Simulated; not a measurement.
**EuRe (CsCl-type structure)**

Level of theory: DFT, r²SCAN, scalar-relativistic, collinear spin; plane waves to 500 eV with PAW datasets, 10×10×10 k-mesh, Gaussian smearing of 0.05 eV. The datasets are the program's generated set soft_2.

```xyz
2
Lattice="3.4869 0.0000 0.0000 0.0000 3.4869 0.0000 0.0000 0.0000 3.4869" Properties=species:S:1:pos:R:3 pbc="T T T"
Eu    0.0000    0.0000    0.0000
Re    1.7434    1.7434    1.7434
```

This is a trial structure made by placing the elements on a prototype's sites, so it needn't be the stable form.


The run above is the reference. The same cell was run again with other input settings; several of them aren't fit for production, so the rows show the settings' effect and aren't properties of the material.

| keys changed | outcome | ΔE (meV/atom) | P (GPa) | gap on the mesh (eV) | cell moment (μB) | largest force component (eV/Å) | SCF iterations | rough core-seconds | new warnings |
| --- | --- | --- | --- | --- | --- | --- | --- | --- | --- |
| none (reference) | converged | 0.0 | -0.1 | metal | 5.05 | 0.000 | – | – | – |
| scf.n_extra_bands: 2 | refused | – | – | – | – | – | 0 | 0.15 | – |
| scf.eigensolver.kind: "davidson"; basis.precision: "f64"; scf.lower_state_search: "off" | converged | 0.0 | -0.1 | metal | 5.05 | 0.000 | 27 | 13 | – |
| scf.n_extra_bands: 32 | converged | 0.0 | -0.1 | metal | 5.05 | 0.000 | 37 | 28 | – |

ΔE is the energy with the smearing extrapolated to zero. It is left out where the change alters the Hamiltonian or the spin treatment. The varied runs start from atomic densities (corrected by the program's trained start where that serves), with the default search for lower states unless a row changes it, while the reference went on from a saved state, so a magnet may end in another state whatever the setting.

- Message for «scf.n_extra_bands: 2»: inconsistent input (scf.n_extra_bands): n_bands = 18 cannot host the net starting moment |Σ_I m_I| = 7.0000 μB: with N_el = 32 the majority spin channel must hold (N_el + |M|)/2 = 19.5000 electrons at no more than one per band — at least 20 bands (18 bands cap the reachable moment at 2·n_bands − N_el = 4.0000 μB); …

Question: What happens with these changes: scf.lower_state_search: "off"; scf.occupations.width: 0.05 → 0.3?

Answer: outcome converged, ΔE (meV/atom) 3.2, P (GPa) 0.1, gap on the mesh (eV) metal, cell moment (μB) 5.09, largest force component (eV/Å) 0.000, SCF iterations 27, rough core-seconds 10.

Question: What happens with these changes: basis.ecutwfc: 500 → "700 eV"?

Answer: outcome converged, ΔE (meV/atom) -2.0, P (GPa) -0.1, gap on the mesh (eV) metal, cell moment (μB) 5.05, largest force component (eV/Å) 0.000, SCF iterations 35, rough core-seconds 23.

4 further runs (cut off, refused for memory, with changed atoms or starts, or in doubt) are left out.

Of the reference: Without a U the 4f levels of Eu lie too near the Fermi level, so their share of the states there, and what hangs on it, is overstated. No spin–orbit coupling, a notable omission for heavy elements. The run wasn't fully tested for a lower electronic state. Site moments are of spin, integrated over atomic spheres.

Hardware for the timed runs behind this: 2 threads of AMD EPYC 9R45 (Zen 5). The machines were shared with other jobs. The program was a development build.
